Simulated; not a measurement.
CsAgCl2 in space group P4/nmm (No. 129; Cs on 2c, Ag on 2c, Cl on 2c, Cl on 2a) at seven volumes, DFT-PBEsol with PAW potentials, shape and atoms relaxed at each. One row is withheld.

```tsv
V (Å³/atom)	P (GPa)	gap on the k-mesh (eV)
27.329	2.49	2.45
28.230	1.50	2.35
29.131	0.68	2.25
30.032	0.00	2.17
30.933	-0.57	2.10
31.834	-1.02	2.04
32.735	?	?
```

Question: Fit the shown pressures and predict the withheld one.

Answer: P = (3/2)B₀(x^(7/2) − x^(5/2))[1 + (3/4)(B′ − 4)(x − 1)] with x = (V₀/V)^(2/3). Least squares on the six rows gives V₀ = 30.031 Å³/atom, B₀ = 20.5 GPa, B′ = 5.35. At V = 32.735, x = 0.9441 and P = -1.40 GPa. The run itself gave -1.32 GPa.

Question: Do the same for the gap.

Answer: A parabola in y = ln(V/V₀) gives E_g = 2.17 + (-2.5)y + (5)y² eV; at y = 0.0862 that is 1.99 eV. The run gave 2.01 eV.

The workflow started from a Materials Project entry (that database holds measured and hypothetical structures alike); the Crystallography Open Database copy checked does not list it. COD files the formula under space group No. 63, so this cell is another polymorph or a model. Its standing as an ambient phase is unchecked. Symmetry was held in the PBEsol relaxation; its stability against distortions is not shown here. No spin polarisation was allowed. Spin–orbit coupling is left out wherever it is not named.

Potentials: the later of the program's two PAW sets.
